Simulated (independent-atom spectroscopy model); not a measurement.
**X-ray reflectivity of In₂O₃ / Si**

Model calculation of the specular X-ray reflectivity by Parratt recursion with Névot-Croce roughness and Henke factors; no beam divergence or background; θ is the grazing angle of incidence, not 2θ. Photon energy 6930.3 eV; layers from the top.

```csv
layer,density (g/cm³),thickness (nm),roughness of its top (nm)
In₂O₃,6.22,24.6,0.14
Si,2.33,substrate,0.35
```

| θ (°) | log₁₀ R |
| --- | --- |
| 0.1 | -0.02 |
| 0.15 | -0.04 |
| 0.2 | -0.05 |
| 0.25 | -0.07 |
| 0.3 | -0.11 |
| 0.35 | -0.17 |
| 0.4 | -0.39 |
| 0.45 | -1.12 |
| 0.5 | -1.03 |
| 0.55 | -1.61 |
| 0.6 | -1.82 |
| 0.65 | -1.61 |
| 0.7 | -2.02 |
| 0.75 | -2.58 |
| 0.8 | -2.12 |
| 0.85 | -2.18 |
| 0.9 | -2.79 |
| 0.95 | -2.85 |
| 1 | -2.49 |
| 1.05 | -2.64 |
| 1.1 | -3.30 |
| 1.15 | -3.12 |
| 1.2 | -2.81 |
| 1.25 | -3.00 |
| 1.3 | -3.65 |
| 1.35 | -3.39 |
| 1.4 | -3.10 |
| 1.45 | -3.28 |
| 1.5 | -3.91 |
| 1.55 | -3.65 |
| 1.6 | -3.36 |
| 1.65 | -3.52 |
| 1.7 | -4.11 |
| 1.75 | -3.91 |
| 1.8 | -3.59 |
| 1.85 | -3.72 |
| 1.9 | -4.26 |
| 1.95 | -4.15 |
| 2 | -3.81 |
| 2.05 | -3.90 |
| 2.1 | -4.39 |
| 2.15 | -4.38 |
| 2.2 | -4.02 |
| 2.25 | -4.06 |
| 2.3 | -4.50 |
| 2.35 | -4.59 |
| 2.4 | -4.22 |
| 2.45 | -4.22 |
| 2.5 | -4.59 |
| 2.55 | -4.78 |

The reflectivity stays below one half from 0.4° on. Away from its ends the grid shows 11 minima deeper than 0.02 in log₁₀ R, and log₁₀ R is -4.8 at 2.55°.
